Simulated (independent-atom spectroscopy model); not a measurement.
# Microprobe k-ratios of LiP

Material: LiP, density 2.02 g/cm³ (from a cell in the Crystallography Open Database). k-ratios are calculated against notional pure-element standards by Monte Carlo with 8000 tracks; absorption is included, secondary fluorescence is not, and H to Be give no line.

Beam 10 keV at normal incidence, take-off angle 52.5°.

```
line  mass share (%)  k-ratio  k / mass fraction  escaping fraction  mean depth (nm)
P Kα            81.7    0.793               0.97               0.97              430
```

Run: 0.39 s of CPU time on 1 thread of Intel(R) Xeon(R) Processor @ 2.60GHz (shared host), peak memory 0.87 GiB. The time includes the standards where they had not yet been cached.
